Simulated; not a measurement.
LiPb and its competing phases

All numbers below come from DFT PBE, scalar-relativistic, plane waves, PAW. Settings: cutoff 420 eV, Γ-centred meshes spaced at most about 0.3 Å⁻¹, and about 0.25 Å⁻¹ or finer for metals (2π included), Gaussian smearing. No spin polarisation.

Energies over the elements count from the elements' standard structures at the same level, with no fitted energy shifts.

All energies are static (0 K, no zero-point motion). Spin–orbit coupling, which can matter for Pb, is left out.

The competitors are the elements and 5 reference phases of this chemical system (from databases or known types: Li3Pb, Li7Pb2, Li8Pb3, LiPb, LiPb3), relaxed at the same level; some compounds that the Crystallography Open Database lists (Li10Pb3) aren't among them, so the margin is a lower bound.

The candidate was reached from: ordered superstructure of fcc.

```cif
data_structure
_symmetry_space_group_name_H-M 'Pmmn:1'
_symmetry_Int_Tables_number 59
_cell_length_a 3.7270
_cell_length_b 4.3233
_cell_length_c 5.9864
_cell_angle_alpha 90.000
_cell_angle_beta 90.000
_cell_angle_gamma 90.000
_cell_volume 96.46
loop_
_atom_site_label
_atom_site_type_symbol
_atom_site_symmetry_multiplicity
_atom_site_Wyckoff_symbol
_atom_site_fract_x
_atom_site_fract_y
_atom_site_fract_z
_atom_site_occupancy
Li1 Li 2 a 0.00000 0.00000 0.63808 1
Pb1 Pb 2 a 0.00000 0.00000 0.14435 1
```

Question: Where does it stand against these competitors?

Answer: Not the lowest form: another structure of the same formula lies lower. Its formation energy is -0.187 eV/atom. The lowest competing phase at this composition is this:

| phase | space group | source | share of atoms | ΔE_f (eV/atom) |
| --- | --- | --- | --- | --- |
| LiPb | Pm-3m (No. 221) | COD | 1.0000 | -0.280 |

The candidate lies 93 meV/atom above this phase. Its margin to the true hull is at least that. The candidate matches no cell in the subsets of the Crystallography Open Database and the Materials Project at hand. It is metastable at best. Checks: no imaginary mode on a 2×2×1 q mesh.
